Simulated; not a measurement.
Cd₂SeS:
```
Cd2SeS
1.0
    4.15740     0.00000     0.00000
   -2.07870     3.60041     0.00000
    0.00000     0.00000     6.79698
Cd Se S
2 1 1
Direct
  0.00000   0.00000   0.48858
  0.33333   0.66667   0.01058
  0.33333   0.66667   0.62715
  0.00000   0.00000   0.12168
```

Tensor components refer to the Cartesian frame of this cell.

### Question
Give the high-frequency dielectric tensor and the Born effective charge tensors of the independent atoms from DFPT, LDA in a plane-wave PAW code.

### Answer

ε∞:
```
7.32  0.00  0.00
0.00  7.32  0.00
0.00  0.00  7.27
```
Z* of atom 1 (Cd), rows: field, columns: displacement, in e:
```
2.09  0.00  0.00
0.00  2.09  0.00
0.00  0.00  2.15
```
Z* of atom 2 (Cd), rows: field, columns: displacement, in e:
```
2.09  0.00  0.00
0.00  2.09  0.00
0.00  0.00  2.27
```
Z* of atom 3 (Se), rows: field, columns: displacement, in e:
```
-2.00   0.00   0.00
 0.00  -2.00   0.00
 0.00   0.00  -2.10
```
Z* of atom 4 (S), rows: field, columns: displacement, in e:
```
-2.18   0.00   0.00
 0.00  -2.18   0.00
 0.00   0.00  -2.32
```

Space group P3m1. The workflow started from a Materials Project entry (that database holds measured and hypothetical structures alike); the Crystallography Open Database copy checked does not list it. Whether it is the stable phase at ambient conditions was not checked. The cell was relaxed with LDA under the symmetry of its start; of distortions, only those at the zone centre were tested. Spin–orbit coupling is left out wherever it is not named.

Potentials: the later of the program's two PAW sets.
